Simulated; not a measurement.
RuBr$_{2}$:
```yaml
crystal:
  lattice:
    - [3.64399, 0.00000, 0.00000]
    - [-1.82199, 3.15578, 0.00000]
    - [0.00000, 0.00000, 33.00000]
  atoms:
    - { symbol: Br, position: [0.33333, 0.66667, 0.44727] }
    - { symbol: Ru, position: [0.00000, 0.00000, 0.50000] }
    - { symbol: Br, position: [0.33333, 0.66667, 0.55273] }
```
The run is spin-polarised; directions of the spins, atom by atom: ↑ ↑ ↑.
The layer is periodic in x and y and isolated along z.

Relaxed with PBE. Special points in fractions of this cell's reciprocal vectors: Γ (0.000, 0.000, 0.000); M (0.500, 0.000, 0.000); K (0.333, 0.333, 0.000).

### Question
List the band energies nearest the valence-band maximum at these points for PBE in a plane-wave PAW code.

### Answer
In eV from the valence-band maximum; about four levels below and three above (degenerate sets whole), none deeper than 8.9 eV; … stands for higher levels left out; points with the same levels are listed once.

| k | below | above |
|---|---|---|
| Γ ↑ | -0.56 -0.56 -0.52 -0.52 | 2.57 4.76 … |
| M ↑ | -1.53 -1.26 -0.14 0.00 | 3.75 5.21 … |
| K ↑ | -1.60 -0.81 -0.40 -0.08 | 4.74 4.91 … |
| Γ ↓ | -2.57 -2.57 -2.07 -2.07 -0.49 | 0.79 0.79 0.93 0.93 |
| M ↓ | -3.06 -2.65 -2.35 -0.78 | 0.60 0.73 1.56 |
| K ↓ | -3.95 -3.50 -2.75 -0.39 | 0.25 1.15 1.44 |

Space group P-6m2 (1H MX2-type). The layer was typed in or built on a layer type; whether it exists free-standing was not checked. Symmetry was held in the PBE relaxation; whether a distortion lowers the energy is not shown. Magnetic state: ferromagnetic, chosen from 2 collinear starts compared on coarse meshes (ties went to the first, and starts can fall back to one state), not a proven ground state. No Hubbard U is applied. Spin–orbit coupling is left out wherever it is not named.

Potentials: the later of the program's two PAW sets.
